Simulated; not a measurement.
PtS:
```cif
data_Pt2S2
_chemical_formula_sum 'Pt2 S2'
_space_group_name_H-M_alt 'P42/mmc'
_space_group_IT_number 131
_space_group_name_Hall '-P 4c 2'
_cell_length_a 3.47541
_cell_length_b 3.47541
_cell_length_c 6.06679
_cell_angle_alpha 90.000
_cell_angle_beta 90.000
_cell_angle_gamma 90.000
loop_
_atom_site_label
_atom_site_type_symbol
_atom_site_symmetry_multiplicity
_atom_site_Wyckoff_symbol
_atom_site_fract_x
_atom_site_fract_y
_atom_site_fract_z
_atom_site_occupancy
Pt1 Pt 2 c 0.00000 0.50000 0.00000 1
S1 S 2 e 0.00000 0.00000 0.25000 1
```

Relaxed with PBEsol.

Q: Give the optical modes at the zone centre with their infrared activity from DFPT, DFT-PBEsol with PAW potentials.

A: Transverse frequencies, without the LO–TO term; a row sums one degenerate level.

| ω (cm⁻¹) | degeneracy | IR ((D/Å)²/amu) | activity | symmetry |
|---|---|---|---|---|
| 108 | 2 | 1.02 | IR | Eu |
| 167 | 1 | 0.00 | IR-inactive | B2u |
| 322 | 2 | 0.00 | IR-inactive | Eg |
| 406 | 1 | 1.18 | IR | A2u |
| 408 | 2 | 1.47 | IR | Eu |
| 476 | 1 | 0.00 | IR-inactive | B1g |

Q: How high does the top mode go among those that the LO–TO term moves?

A: 410 cm⁻¹ for q along x, 410 cm⁻¹ for q along y, 408 cm⁻¹ for q along z.

Space group P4_2/mmc. The workflow started from a Materials Project entry (that database holds measured and hypothetical structures alike); the Crystallography Open Database files this formula in space group No. 131, but the cells were not matched. Whether it is the stable phase at ambient conditions was not checked. The PBEsol relaxation kept the symmetry of its start; its stability against distortions is not shown here. The run is not spin-polarised. Scalar-relativistic: spin–orbit coupling is off unless named, which matters more the heavier the elements.

Potentials: the later of the program's two PAW sets.
